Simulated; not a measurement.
With plane-wave PAW PBE, Te₂Pd in the trigonal phase (P-3m1; Te on 2d, Pd on 1a) relaxes to a = 4.104 Å, c = 5.202 Å. Te has 3 nearest neighbours from 2.74 Å (trigonal pyramidal); Pd has 6 nearest neighbours from 2.74 Å (octahedral). Against the elements it lies at -0.33 eV/atom, with no fitted shifts.

Electronic character: metallic (no gap).

The first step of the workflow began from a Materials Project structure, measured or hypothetical; the Crystallography Open Database files this formula in space group No. 164, but the cells were not matched. Its standing as an ambient phase is unchecked. Symmetry was held in the PBE relaxation; whether a distortion lowers the energy is not shown. No spin polarisation was allowed. The references are the lowest solids computed at this level, not always the standard phases. Spin–orbit coupling is left out wherever it is not named.

Potentials: the earlier of the program's two PAW sets.
